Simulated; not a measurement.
An input:

Input:
```yaml
crystal:
  lattice:
    - [1.60292, -4.87399, 0.0]
    - [1.60292, 4.87399, 0.0]
    - [0.0, 0.0, 4.02299]
  atoms:
    - { symbol: W, position: [0.639, 0.361, 0.25] }
    - { symbol: Mo, position: [0.918, 0.082, 0.25] }
    - { symbol: W, position: [0.361, 0.639, 0.75] }
    - { symbol: Mo, position: [0.082, 0.918, 0.75] }
kpoints:
  mp_grid: { grid: [11, 11, 8] }
hamiltonian:
  xc: r2scan
  pseudopotentials: { paw: { folder: ./paw }, kind: paw }
scf:
  occupations: { method: gaussian, width: 0.1 }
relax:
  f_tol: 0.02
  max_steps: 150
  cell: {}
output: { eigenvalues: true }
```

How many symmetry operations and irreducible k-points will the run report?

8 operations, 180 of 968 k-points.

With a cutoff of 500 eV, how many plane waves at Γ in the relaxed cell (64.3 Å³)?

1631.

It took around 8 core-minutes (rough) on shared server cores.

Space group Cmcm. The start of the workflow was typed in or built on a structure type; neither database checked (COD, Materials Project) lists it. Whether it is the stable phase at ambient conditions was not checked. Symmetry was held in the r²SCAN relaxation; whether a distortion lowers the energy is not shown. The run is not spin-polarised. Its formation energy is positive at this level, so the cell may be metastable or incomplete. Spin–orbit coupling is left out wherever it is not named.

Potentials: the earlier of the program's two PAW sets. The files were generated under PBE; for other functionals the program regenerates the frozen cores, and for LDA and PBEsol the local potential too.

The program is a plane-wave DFT code.
